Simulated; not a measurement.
# AcP in the zincblende structure

Method: PBEsol, scalar-relativistic; no spin polarisation; PAW, 600 eV, Γ-centred 6×6×6 mesh; PAW files: the program's generated set soft_2.

```
Ac P
1.0
     0.00000    3.39334    3.39334
     3.39334    0.00000    3.39334
     3.39334    3.39334    0.00000
Ac P
1 1
Direct
  0.00000 0.00000 0.00000
  0.25000 0.25000 0.25000
```

This is a trial structure made by placing the elements on a prototype's sites, so it needn't be the stable form.

Masses typed (u): Ac 227.0.

Q: What is the high-frequency dielectric tensor ε∞ (density-functional perturbation theory, local fields included)?

A: 7.74 (isotropic)

Q: What is the static dielectric tensor, the lattice's part included?

A: 11.21 (isotropic)

Q: Give the Born effective charges (a third of the trace, site by site).

A: Ac 2.90; P -2.90 e.

Q: List the optical modes at the zone centre without the LO–TO term, with degeneracy and infrared intensity.

A: 
```tsv
ω (cm⁻¹)	degeneracy	IR intensity ((D/Å)²/u)
237	3	21.40
```

Q: Where do the optical modes lie for q → 0 along (0.00, 0.00, 1.00), with the long-range field?

A: 237 (×2), 285 cm⁻¹.

Q: Where do the optical modes lie for q → 0 along (0.00, 1.00, 0.00), with the long-range field?

A: 237 (×2), 285 cm⁻¹.

An ε∞ of 7.74 means a refractive index of √ε∞ = 2.78 below the gap, far above the lattice modes.

With one infrared-active mode the Lyddane–Sachs–Teller relation ties the modes to the static constant, ε0 = 11.21, which is built from the same mode and Born charges: ω_LO = ω_TO √(ε0/ε∞) = 236.9 × √(11.21/7.74) = 285 cm⁻¹, and the run has a mode at 285 cm⁻¹.

The mean Born charge of Ac is 2.90 against a formal +3. The two nearly agree, as for rigid ions.

Semilocal functionals make the gap too small and so ε∞ somewhat too large. Scalar-relativistic only: spin–orbit splittings of the heavy atoms' levels are missing.

Timing: the PBEsol phonon run behind this needed 35 s of wall time on 4 threads of Arm Neoverse V1, with a peak memory of 0.97 GiB. Command: `dft run input.yaml --threads 4 --pin off --max-ram 8192MiB --backend cpu --events-out ev --progress --plain --runs-dir out`. The host was shared, so the time is rough. The program was a development build.
